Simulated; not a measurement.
Input:

Input:
```yaml
crystal:
  lattice:
    - [3.3882141712, 0.0, 0.0]
    - [-1.6941070856, 2.9342795457, 0.0]
    - [0.0, 0.0, 5.2682]
  atoms:
    - { symbol: Cd, position: [0.3333333333, 0.6666666667, 0.0] }
    - { symbol: O, position: [0.3333333333, 0.6666666667, 0.385] }
    - { symbol: Mg, position: [0.6666666667, 0.3333333333, 0.5] }
    - { symbol: O, position: [0.6666666667, 0.3333333333, 0.885] }
kpoints:
  mp_grid: { grid: [8, 8, 5] }
basis: { xc_grid: 2 }
hamiltonian:
  xc: pbe
  pseudopotentials: { paw: { folder: ./paw }, kind: paw }
scf:
  occupations: { method: gaussian, width: 0.05 }
relax:
  f_tol: 0.02
  max_steps: 150
  cell: {}
output: { eigenvalues: true }
```

Output (shortened):

```
Pseudopotential: Cd, paw, valence charge 20
Pseudopotential: O, paw, valence charge 6
Pseudopotential: Mg, paw, valence charge 10
Functional definition: PBE
Crystal: 4 atoms, lattice volume = 52.376 Å³
Basis set: ecut = 420 eV, 1049 PW (Γ), exchange–correlation on 48×48×72 points (8 copies of the dense FFT grid, shifted against one another)
Bands: 26, of which v1, the nominal top of the filled ones, is band 21 counted from 1 (20 counted from 0)
Symmetry: 6 space group operations
Space group: P3m1 (ITA 156), of the structure as read, at distance tolerance 3.7e-5 Å
k-points: 40 of 320 (time reversal used)
SCF 1 converged in 9 iterations: F = -11314.672844 eV  dr2 = 6.62e-9
relax step   1: F+E_penalty+E_count = -11314.67284408 eV  Δ(F+E_penalty+E_count) = +0.000e0 eV  max|allowed force component| = 2.957e0 eV/Å  Δτ_max = 0.0000 Å  P = +17.774 GPa  Ω = 52.376 Å³  (9 SCF iters, dr2 threshold 1.00e-7 eV, accepted)
Crystal: 4 atoms, lattice volume = 56.952 Å³
Basis set: ecut = 420 eV, 1093 PW (Γ), exchange–correlation on 48×48×72 points (8 copies of the dense FFT grid, shifted against one another)
SCF 2 converged in 8 iterations: F = -11315.265092 eV  dr2 = 7.43e-8
relax step   2: F+E_penalty+E_count = -11315.26509213 eV  Δ(F+E_penalty+E_count) = -5.922e-1 eV  max|allowed force component| = 6.806e-1 eV/Å  Δτ_max = 0.1082 Å  P = +2.299 GPa  Ω = 56.952 Å³  energy of the carried Pulay correction = -7.610e-3 eV  (8 SCF …
Crystal: 4 atoms, lattice volume = 57.966 Å³
Basis set: ecut = 420 eV, 1105 PW (Γ), exchange–correlation on 48×48×72 points (8 copies of the dense FFT grid, shifted against one another)
SCF 3 converged in 7 iterations: F = -11315.308561 eV  dr2 = 2.77e-7
relax step   3: F+E_penalty+E_count = -11315.30856119 eV  Δ(F+E_penalty+E_count) = -4.347e-2 eV  max|allowed force component| = 2.086e-1 eV/Å  Δτ_max = 0.0483 Å  P = -0.333 GPa  Ω = 57.966 Å³  energy of the carried Pulay correction = -9.212e-3 eV  (7 SCF …
Crystal: 4 atoms, lattice volume = 57.666 Å³
Basis set: ecut = 420 eV, 1099 PW (Γ), exchange–correlation on 48×48×72 points (8 copies of the dense FFT grid, shifted against one another)
SCF 4 converged in 7 iterations: F = -11315.314326 eV  dr2 = 6.19e-8
relax step   4: F+E_penalty+E_count = -11315.31432615 eV  Δ(F+E_penalty+E_count) = -5.765e-3 eV  max|allowed force component| = 1.218e-1 eV/Å  Δτ_max = 0.0246 Å  P = +0.147 GPa  Ω = 57.666 Å³  energy of the carried Pulay correction = -8.740e-3 eV  (7 SCF …
Crystal: 4 atoms, lattice volume = 57.673 Å³
SCF 5 converged in 6 iterations: F = -11315.315012 eV  dr2 = 8.64e-8
relax step   5: F+E_penalty+E_count = -11315.31501218 eV  Δ(F+E_penalty+E_count) = -6.860e-4 eV  max|allowed force component| = 1.670e-2 eV/Å  Δτ_max = 0.0063 Å  P = +0.026 GPa  Ω = 57.673 Å³  energy of the carried Pulay correction = -8.752e-3 eV  (6 SCF …
Crystal: 4 atoms, lattice volume = 57.698 Å³
SCF 6 converged in 6 iterations: F = -11315.314992 eV  dr2 = 1.06e-9
relax step   6: F+E_penalty+E_count = -11315.31499152 eV  Δ(F+E_penalty+E_count) = +2.066e-5 eV  max|allowed force component| = 6.830e-3 eV/Å  Δτ_max = 0.0015 Å  P = -0.017 GPa  Ω = 57.698 Å³  energy of the carried Pulay correction = -8.791e-3 eV  (6 SCF …
Crystal: 4 atoms, lattice volume = 57.686 Å³
SCF 7 converged in 5 iterations: F = -11315.315014 eV  dr2 = 2.04e-9
relax step   7: F+E_penalty+E_count = -11315.31501362 eV  Δ(F+E_penalty+E_count) = -2.210e-5 eV  max|allowed force component| = 1.091e-3 eV/Å  Δτ_max = 0.0004 Å  P = -0.001 GPa  Ω = 57.686 Å³  energy of the carried Pulay correction = -8.773e-3 eV  (5 SCF …
Crystal: 4 atoms, lattice volume = 57.686 Å³
Basis set: ecut = 420 eV, 1099 PW (Γ), exchange–correlation on 48×48×80 points (8 copies of the dense FFT grid, shifted against one another)
SCF 8 converged in 8 iterations: F = -11315.333678 eV  dr2 = 1.24e-11
relax step   8: F+E_penalty+E_count = -11315.33367844 eV  Δ(F+E_penalty+E_count) = -1.866e-2 eV  max|allowed force component| = 3.152e-3 eV/Å  Δτ_max = 0.0000 Å  P = +0.506 GPa  Ω = 57.686 Å³  stress off target by 8.41e-1 GPa  SCF on the basis re-selected at …
Crystal: 4 atoms, lattice volume = 57.920 Å³
Basis set: ecut = 420 eV, 1123 PW (Γ), exchange–correlation on 48×48×80 points (8 copies of the dense FFT grid, shifted against one another)
SCF 9 converged in 6 iterations: F = -11315.334005 eV  dr2 = 5.26e-8
relax step   9: F+E_penalty+E_count = -11315.33400518 eV  Δ(F+E_penalty+E_count) = -3.267e-4 eV  max|allowed force component| = 7.496e-3 eV/Å  Δτ_max = 0.0034 Å  P = +0.038 GPa  Ω = 57.920 Å³  energy of the carried Pulay correction = -3.889e-4 eV  (6 SCF …
Crystal: 4 atoms, lattice volume = 57.920 Å³
SCF 10 converged in 7 iterations: F = -11315.334372 eV  dr2 = 1.89e-11
relax step  10: F+E_penalty+E_count = -11315.33437230 eV  Δ(F+E_penalty+E_count) = -3.671e-4 eV  max|allowed force component| = 7.453e-3 eV/Å  Δτ_max = 0.0000 Å  P = +0.040 GPa  Ω = 57.920 Å³  stress off target by 5.84e-2 GPa  SCF on the basis re-selected at …
Crystal: 4 atoms, lattice volume = 57.945 Å³
SCF 11 converged in 5 iterations: F = -11315.334337 eV  dr2 = 2.25e-9
relax step  11: F+E_penalty+E_count = -11315.33433674 eV  Δ(F+E_penalty+E_count) = +3.556e-5 eV  max|allowed force component| = 3.041e-4 eV/Å  Δτ_max = 0.0006 Å  P = +0.001 GPa  Ω = 57.945 Å³  energy of the carried Pulay correction = -4.173e-5 eV  (5 SCF …
Crystal: 4 atoms, lattice volume = 57.945 Å³
SCF 12 converged in 6 iterations: F = -11315.334400 eV  dr2 = 1.25e-11
relax step  12: F+E_penalty+E_count = -11315.33439999 eV  Δ(F+E_penalty+E_count) = -6.324e-5 eV  max|allowed force component| = 2.963e-4 eV/Å  Δτ_max = 0.0000 Å  P = +0.001 GPa  Ω = 57.945 Å³  stress off target by 1.16e-3 GPa  SCF on the basis re-selected at …
SCF converged after 6 iterations
Free energy (F): -11315.334400 eV
Harris-Foulkes:  -11315.334400 eV  (|F-HF|=1.82e-12)
Internal energy: -11315.334400 eV  (E = F + TS)
E sigma→0 (E₀):  -11315.334400 eV
Fermi energy:    7.545934 eV
--- Per-component energies (eV) ---
  E_band       = -800.922675
  E_kinetic    = 847.999028
  E_local      = -5830.096418  (includes V_loc(G=0)·N_el)
  E_nonlocal   = 421.303745
  E_hartree    = 2430.543097
  E_xc         = -326.980496
  E_vxc        = -413.873821  (∫ρ·V_xc dr)
  E_paw        = -4725.841016  (= ΣΔE_a)
  E_vpaw       = -687.343160  (= ΣTr[D̂ρ^β])
  E_aug_tail   = 0.001668  (compensation charges beyond the density's cutoff)
  E_ewald      = -4132.264008
  E_smearing   =  0.000000  (= −TS)
  E_closure    =  0.000000  (closes the sum)
  Σ components = -11315.334400   (vs F -11315.334400, Δ=0.00e0)
--- Forces (eV/Å), atoms counted from 1 ---
  atom   1  Cd     0.00000000     0.00000000     0.00024948
  atom   2  O      0.00000000     0.00000000    -0.00000619
  atom   3  Mg     0.00000000     0.00000000     0.00005928
  atom   4  O      0.00000000     0.00000000    -0.00029421
  max |Σ_I F_I| component: 8.36e-6 eV/Å
--- Stress (GPa, compression-positive) ---
        0.001155       0.000000       0.000000
        0.000000       0.001155       0.000000
        0.000000       0.000000      -0.000269
  P = ⅓ Tr σ = 0.0007 GPa (0.007 kbar)
--- Band table (eV; the first three rows and the last of 40) ---
  k-point 0: bands = ["-92.9150", "-65.8075", "-54.0127", "-54.0127", "-53.9798", "-32.5786", "-32.5549", "-32.5549", "-9.5508", "-9.0693", "0.3929", "0.3929", "0.6340", "1.1079", "1.1079", "3.1327", "5.8746", "5.8746", "6.6456", "7.1254", "7.1254", "7.9644", …
  k-point 1: bands = ["-92.9150", "-65.8075", "-54.0127", "-54.0127", "-53.9798", "-32.5786", "-32.5549", "-32.5549", "-9.5151", "-9.1050", "0.3925", "0.3925", "0.5442", "1.1055", "1.1055", "3.3298", "5.8960", "5.8960", "6.1722", "7.1092", "7.1092", "8.6036", …
  k-point 2: bands = ["-92.9150", "-65.8075", "-54.0127", "-54.0127", "-53.9798", "-32.5787", "-32.5549", "-32.5549", "-9.4375", "-9.1825", "0.3918", "0.3918", "0.4160", "1.1017", "1.1017", "3.6795", "5.6217", "5.9318", "5.9318", "7.0814", "7.0814", "9.6070", …
  k-point 39: bands = ["-92.9146", "-65.8067", "-54.0196", "-54.0174", "-53.9789", "-32.5767", "-32.5683", "-32.5625", "-9.1232", "-8.9202", "0.5027", "0.7571", "0.9802", "1.0605", "1.4228", "3.7347", "4.2881", "4.8309", "5.4424", "5.9049", "6.1650", …
--- Relaxed structure (9 steps of the walk, 9 accepted, 3 SCFs on fresh bases) ---
  F+E_penalty+E_count = -11315.33439999 eV   max|allowed force component| = 2.963e-4 eV/Å   (the final SCF, on the basis selected at the relaxed cell)
  cell:  # Å, volume = 57.9454 Å³
    - [3.436677156083766, 1.7934907224628283e-18, -1.1241151015033938e-17]
    - [-1.718338578041883, 2.9762497217741997, 5.62057550751701e-18]
    - [-1.747842042601629e-17, 0.0, 5.665141670818366]
  atoms:
    - { symbol: Cd, position: [0.33333333333333326, 0.6666666666666665, 0.011782732515516462] }
    - { symbol: O, position: [0.33333333333333326, 0.6666666666666665, 0.4050469585774444] }
    - { symbol: Mg, position: [0.6666666666666666, 0.33333333333333326, 0.5026593461846505] }
    - { symbol: O, position: [0.6666666666666666, 0.33333333333333326, 0.8505109627223886] }
```

Cost: very roughly 50 core-seconds on shared cores.

The start of the workflow was typed in or built on a structure type; neither database checked (COD, Materials Project) lists it. Its standing as an ambient phase is unchecked. Symmetry was held in the PBE relaxation; whether a distortion lowers the energy is not shown. Spin–orbit coupling is left out wherever it is not named.

Potentials: the earlier of the program's two PAW sets.

The program is a plane-wave DFT code.
